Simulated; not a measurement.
The relaxed structure here is a generated cell of Sn: the first start was made by a random draw of sites in a space group, and the end was not matched to a known phase here, so it may be hypothetical. Known forms of Sn include space group No. 141, 227.

A relaxed structure of Sn. Calculation: PBE (plane waves to 420 eV, PAW, scalar-relativistic).

```xyz
1
Lattice="3.2658 0.0000 0.0000 -1.6329 2.8283 0.0000 0.0000 0.0000 3.0812" Properties=species:S:1:pos:R:3 pbc="T T T"
Sn     0.0000     0.0000     0.0000
```

Problem. Determine the symmetry and give the standard cell with its independent sites.

Solution. Space group P6/mmm (No. 191); a = b = 3.266 Å, c = 3.081 Å, α = β = 90.00°, γ = 120.00°

| atom | site | symmetry | x | y | z |
|---|---|---|---|---|---|
| Sn | 1a | 6/mmm | 0.0000 | 0.0000 | 0.0000 |

This is the AFLOW prototype A_hP1_191_a (A_f, as in Sn).

Problem. Give the shortest distances between elements (the closest pairs, up to four, under 3.6 Å).

Solution. Sn–Sn 3.08 Å.

- Volume per atom = 28.46 Å³
- Density = 6.93 g/cm³
- Band gap = zero (metallic)
- Density of states at the Fermi level = about 0.56 states/eV/atom (0.05 eV Fermi–Dirac broadening, 16×16×15 k-mesh)

No spin polarisation in the result.

The run could not lose the symmetry of its start, so the end can be a saddle point.
